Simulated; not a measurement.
An unnamed-code run. Input:

Unnamed-code input:
```yaml
crystal:
  lattice:
    - [-4.9466753875, 4.9466753875, 4.9466753875]
    - [4.9466753875, -4.9466753875, 4.9466753875]
    - [4.9466753875, 4.9466753875, -4.9466753875]
  atoms:
    - { symbol: Nb, position: [0.3427761702, 0.0, 0.3427761702] }
    - { symbol: Nb, position: [0.0, 0.3427761702, 0.3427761702] }
    - { symbol: Nb, position: [0.6572238298, 0.0, 0.6572238298] }
    - { symbol: Nb, position: [0.0, 0.6572238298, 0.6572238298] }
    - { symbol: Nb, position: [0.3427761702, 0.3427761702, 0.0] }
    - { symbol: Nb, position: [0.6572238298, 0.6572238298, 0.0] }
    - { symbol: Sb, position: [0.6680269691, 0.0, 0.0] }
    - { symbol: Sb, position: [0.0, 0.0, 0.6680269691] }
    - { symbol: Sb, position: [0.0, 0.6680269691, 0.0] }
    - { symbol: Sb, position: [0.3319730309, 0.3319730309, 0.3319730309] }
    - { symbol: Te, position: [0.0, 0.0, 0.3261802845] }
    - { symbol: Te, position: [0.0, 0.3261802845, 0.0] }
    - { symbol: Te, position: [0.6738197155, 0.6738197155, 0.6738197155] }
    - { symbol: Te, position: [0.3261802845, 0.0, 0.0] }
    - { symbol: Te, position: [0.25, 0.75, 0.5] }
    - { symbol: Te, position: [0.75, 0.25, 0.5] }
    - { symbol: Te, position: [0.5, 0.25, 0.75] }
    - { symbol: Te, position: [0.5, 0.75, 0.25] }
    - { symbol: Te, position: [0.75, 0.5, 0.25] }
    - { symbol: Te, position: [0.25, 0.5, 0.75] }
kpoints:
  mp_grid: { grid: [4, 4, 4] }
hamiltonian:
  xc: r2scan
  pseudopotentials: { kind: paw }
scf:
  occupations: { method: gaussian, width: 0.01 }
relax:
  f_tol: 0.01
  max_steps: 60
  cell: { stress_tol: 0.008 }
output: { eigenvalues: true }
```

Output (shortened):

```
Relaxation: its limit of steps is 60 (relax.max_steps)
Pseudopotentials: kind: paw
Pseudopotential: Nb, paw, valence charge 13
Pseudopotential: Sb, paw, valence charge 15
Pseudopotential: Te, paw, valence charge 16
Functional definition: r2SCAN
Crystal: 20 atoms, lattice volume = 484.173 Å³
Basis set: ecut = 500 eV, 12215 PW (Γ), exchange–correlation on 256×256×256 points (64 copies of the dense FFT grid, shifted against one another)
Bands: 179, of which v1, the nominal top of the filled ones, is band 149 counted from 1 (148 counted from 0)
Symmetry: 24 space group operations
Space group: I-43m (ITA 217), of the structure as read, at distance tolerance 7.9e-5 Å
k-points: 8 of 64 (time reversal used)
PAW frozen core: Nb, regenerated for the run's functional
PAW frozen core: Sb, regenerated for the run's functional
PAW frozen core: Te, regenerated for the run's functional
Initial wavefunctions: pseudopotential atomic-orbital guess
Eigensolver: davidson
Functional: x = r2scan, c = r2scan; τ floored in thin density (d = 2e-4 eV/Å³)
all-band conjugate gradients solve this SCF's bands
SCF 1 converged in 8 iterations: F = -123335.772174 eV  dr2 = 4.47e-8
relax step   1: F+E_penalty+E_count = -123335.77217378 eV  Δ(F+E_penalty+E_count) = +0.000e0 eV  max|allowed force component| = 5.599e-3 eV/Å  Δτ_max = 0.0000 Å  P = -0.001 GPa  Ω = 484.173 Å³  (8 SCF iters, dr2 threshold 1.00e-7 eV, accepted)
Crystal: 20 atoms, lattice volume = 484.173 Å³
Initial density: handed on by an earlier stage of this run
Initial wavefunctions: pseudopotential atomic-orbital guess (no wavefunctions were taken with the density)
SCF 2 converged in 6 iterations: F = -123335.772174 eV  dr2 = 3.52e-12
relax step   2: F+E_penalty+E_count = -123335.77217380 eV  Δ(F+E_penalty+E_count) = -1.583e-8 eV  max|allowed force component| = 5.594e-3 eV/Å  Δτ_max = 0.0000 Å  P = -0.001 GPa  Ω = 484.173 Å³  stress off target by 5.96e-4 GPa  SCF on the basis re-selected …
SCF converged after 6 iterations
Free energy (F): -123335.772174 eV
Harris-Foulkes:  -123335.772174 eV  (|F-HF|=0.00e0)
Internal energy: -123335.772174 eV  (E = F + TS)
E sigma→0 (E₀):  -123335.772174 eV
Fermi energy:    13.471640 eV
--- Per-component energies (eV) ---
  E_band       = -3418.041477
  E_kinetic    = 4995.896622
  E_local      = -20665.055428  (includes V_loc(G=0)·N_el)
  E_nonlocal   = -925.948138
  E_hartree    = 11275.676374
  E_xc         = -2683.280872
  E_vxc        = -2949.091139  (∫ρ·V_xc dr)
  E_paw        = -83824.452769  (= ΣΔE_a)
  E_vpaw       = -6606.959480  (= ΣTr[D̂ρ^β])
  E_aug_tail   = -0.000387  (compensation charges beyond the density's cutoff)
  E_vtau       = 181.763660  (kinetic-family band-sum trace: ∫τ·v_τ [+ j·A + Jᵃ·Aᵃ] dr)
  E_ewald      = -31512.325694
  E_core_change = 3.718118  (= ΣΔE_core)
  E_smearing   =  0.000000  (= −TS)
  E_closure    =  0.000000  (closes the sum)
  Σ components = -123335.772174   (vs F -123335.772174, Δ=0.00e0)
--- Forces (eV/Å), atoms counted from 1 ---
  atom   1  Nb     0.00000000     0.00559443     0.00000000
  atom   2  Nb     0.00559443     0.00000000     0.00000000
  atom   3  Nb     0.00000000    -0.00559443     0.00000000
  atom   4  Nb    -0.00559443     0.00000000     0.00000000
  atom   5  Nb     0.00000000     0.00000000     0.00559443
  atom   6  Nb     0.00000000     0.00000000    -0.00559443
  atom   7  Sb    -0.00204995     0.00204995     0.00204995
  atom   8  Sb     0.00204995     0.00204995    -0.00204995
  atom   9  Sb     0.00204995    -0.00204995     0.00204995
  atom  10  Sb    -0.00204995    -0.00204995    -0.00204995
  atom  11  Te    -0.00238413    -0.00238413     0.00238413
  atom  12  Te    -0.00238413     0.00238413    -0.00238413
  atom  13  Te     0.00238413     0.00238413     0.00238413
  atom  14  Te     0.00238413    -0.00238413    -0.00238413
  atom  15  Te     0.00000000     0.00000000     0.00000000
  atom  16  Te     0.00000000     0.00000000     0.00000000
  atom  17  Te     0.00000000     0.00000000     0.00000000
  atom  18  Te     0.00000000     0.00000000     0.00000000
  atom  19  Te     0.00000000     0.00000000     0.00000000
  atom  20  Te     0.00000000     0.00000000     0.00000000
  max |Σ_I F_I| component: 3.09e-17 eV/Å
--- Stress (GPa, compression-positive) ---
       -0.000596       0.000000       0.000000
        0.000000      -0.000596       0.000000
        0.000000       0.000000      -0.000596
  P = ⅓ Tr σ = -0.0006 GPa (-0.006 kbar)
  The stress holds the Pulay correction. Without it, at fixed plane waves, as pw.x and ABINIT print it: P = -0.0355 GPa
  The stress includes an estimate of the error left by incomplete SCF convergence (largest component 0.0000 GPa).
--- Band table (eV; the first three rows and the last of 8) ---
  k-point 0: bands = ["-43.6549", "-43.6546", "-43.6546", "-43.6324", "-43.6324", "-43.6324", "-24.9250", "-24.9250", "-24.9250", "-24.9248", "-24.8978", "-24.8978", "-24.8977", "-24.8977", "-24.8977", "-24.8973", "-24.8973", "-24.8973", "-24.8363", …
  k-point 1: bands = ["-43.6548", "-43.6546", "-43.6546", "-43.6324", "-43.6324", "-43.6324", "-24.9250", "-24.9250", "-24.9250", "-24.9248", "-24.8978", "-24.8978", "-24.8977", "-24.8977", "-24.8977", "-24.8973", "-24.8973", "-24.8973", "-24.8364", …
  k-point 2: bands = ["-43.6547", "-43.6547", "-43.6546", "-43.6325", "-43.6324", "-43.6324", "-24.9250", "-24.9250", "-24.9250", "-24.9247", "-24.8978", "-24.8978", "-24.8977", "-24.8977", "-24.8977", "-24.8973", "-24.8972", "-24.8972", "-24.8364", …
  k-point 7: bands = ["-43.6547", "-43.6546", "-43.6546", "-43.6324", "-43.6324", "-43.6324", "-24.9250", "-24.9250", "-24.9250", "-24.9247", "-24.8979", "-24.8979", "-24.8977", "-24.8977", "-24.8977", "-24.8972", "-24.8972", "-24.8972", "-24.8364", …
  band table: 179 of 179 bands, residual norms ≤ 1.0e-3 eV
--- Relaxed structure (1 steps of the walk, 1 accepted, 1 SCFs on fresh bases) ---
  F+E_penalty+E_count = -123335.77217380 eV   max|allowed force component| = 5.594e-3 eV/Å   (the final SCF, on the basis selected at the relaxed cell)
to start a new deck from the relaxed geometry:
  cell:  # Å, volume = 484.1726 Å³
    - [-4.9466753875, 4.9466753875, 4.9466753875]
    - [4.9466753875, -4.9466753875, 4.9466753875]
    - [4.9466753875, 4.9466753875, -4.9466753875]
  atoms:
    - { symbol: Nb, position: [0.3427761702, 0.0, 0.3427761702] }
    - { symbol: Nb, position: [0.0, 0.3427761702, 0.3427761702] }
    - { symbol: Nb, position: [0.6572238298, 0.0, 0.6572238298] }
    - { symbol: Nb, position: [0.0, 0.6572238298, 0.6572238298] }
    - { symbol: Nb, position: [0.3427761702, 0.3427761702, 0.0] }
    - { symbol: Nb, position: [0.6572238298, 0.6572238298, 0.0] }
    - { symbol: Sb, position: [0.6680269691, 0.0, 0.0] }
    - { symbol: Sb, position: [0.0, 0.0, 0.6680269691] }
    - { symbol: Sb, position: [0.0, 0.6680269691, 0.0] }
    - { symbol: Sb, position: [0.3319730309, 0.3319730309, 0.3319730309] }
    - { symbol: Te, position: [0.0, 0.0, 0.3261802845] }
    - { symbol: Te, position: [0.0, 0.3261802845, 0.0] }
    - { symbol: Te, position: [0.6738197155, 0.6738197155, 0.6738197155] }
    - { symbol: Te, position: [0.3261802845, 0.0, 0.0] }
    - { symbol: Te, position: [0.25000000000000006, 0.75, 0.5] }
    - { symbol: Te, position: [0.75, 0.25000000000000006, 0.5] }
    - { symbol: Te, position: [0.5, 0.24999999999999997, 0.75] }
    - { symbol: Te, position: [0.49999999999999994, 0.7499999999999999, 0.25] }
    - { symbol: Te, position: [0.7499999999999999, 0.49999999999999994, 0.25] }
    - { symbol: Te, position: [0.24999999999999997, 0.5, 0.75] }
```

Cost: around 5 core-minutes (rough) on shared cores.

The workflow started from a Materials Project entry (that database holds measured and hypothetical structures alike); the Crystallography Open Database copy checked does not list it. Its standing as an ambient phase is unchecked. Symmetry was held in the r²SCAN relaxation; its stability against distortions is not shown here. The run is not spin-polarised. Spin–orbit coupling is left out wherever it is not named.

Potentials: the later of the program's two PAW sets.

The unnamed code is a plane-wave DFT program.
